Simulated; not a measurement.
W₂C (space group Pnnm)

```
CELL_PARAMETERS angstrom
      4.65363     0.00000     0.00000
      0.00000     5.21049     0.00000
      0.00000     0.00000     2.99265
ATOMIC_POSITIONS crystal
  W  0.25921 0.15824 0.50000
  W  0.74079 0.84176 0.50000
  W  0.75921 0.34176 0.00000
  W  0.24079 0.65824 0.00000
  C  0.00000 0.00000 0.00000
  C  0.50000 0.50000 0.50000
```

The slice is a (010) plane (indices of the conventional cell) through the point (0.741, 0.842, 0.500) (fractional), spanned by u = [001] and v = [100] in vectors of this cell: u (2.99 Å) and v (4.65 Å, at 90° to u). It covers one period; positions are fractions (u, v).

Level of theory: LDA (plane waves to 420 eV, PAW, scalar-relativistic). k mesh 10×9×15. Inside the PAW spheres the values are not all-electron values, and peaks at nuclei hang on which shells count as valence. Spin-orbit coupling is left out, though W is heavy. This structure of W2C comes from the Materials Project and wasn't matched to a measured cell, so whether it has been observed is unchecked. W2C is run without spin polarisation. W2C was relaxed with its symmetry unable to fall.

### Question
Predict the map of the valence electron density on the slice.

### Answer
```
|999863100136899|
|999752100125799|
|987531000013578|
|665321000012356|
|332210000001223|
|111100000000111|
|110000000000001|
|000000111100000|
|000011111111000|
|000011222211000|
|000012333321000|
|000012344321000|
|000012344321000|
|000012333321000|
|000112333321100|
|000112333321100|
|001122333322110|
|111122333322111|
|333222333322233|
|665432222223456|
|987632222223678|
|999753211235799|
|999863111136899|
|899863111136899|
```
Scale: ten equal steps from -0.65 (start of '0') to 0.73 (end of '9'), in the order '0123456789'. Values: log₁₀ of the valence density in e/Å³. The map has 15 points along u (one character each, u = 0 at the left) and 24 along v (v = 0 in the bottom row). The scale is logarithmic, as a density can span decades between atoms and voids.
